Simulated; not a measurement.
AlN:
```
CELL_PARAMETERS angstrom
      3.10338     0.00000     0.00000
     -1.55169     2.68760     0.00000
      0.00000     0.00000    10.04924
ATOMIC_POSITIONS crystal
  Al 0.00000 0.00000 0.00146
  Al 0.00000 0.00000 0.50146
  Al 0.66667 0.33333 0.75036
  Al 0.33333 0.66667 0.25036
  N  0.00000 0.00000 0.81192
  N  0.00000 0.00000 0.31192
  N  0.66667 0.33333 0.56190
  N  0.33333 0.66667 0.06190
```

This is the PBEsol-relaxed structure.

Q: All from DFT-PBEsol with PAW potentials, unless another level is named. Estimate the band gap.

A: 3.90 eV (indirect).

Q: Give the formation energy from the elements (no fitted shifts).

A: -1.45 eV/atom.

Q: And the electron effective mass?

A: 0.39, 0.42, 0.51 mₑ (principal values).

Q: Predict the smallest direct gap on the standard path.

A: 4.08 eV.

Q: Predict the weight of the conduction-edge state by species (Voronoi cells).

A: Al 63 %, N 37 %.

Q: Give the valence-band maximum.

A: at Γ.

Space group P6_3mc. A made-up cell: these elements were put on the sites of a structure type. Its sites differ from those of the usual phase in this space group: another stacking or structure type. The cell was relaxed with PBEsol under the symmetry of its start; its stability against distortions is not shown here. The references are the lowest solids computed at this level, not always the standard phases (solids in place of the gases).

Potentials: the later of the program's two PAW sets.
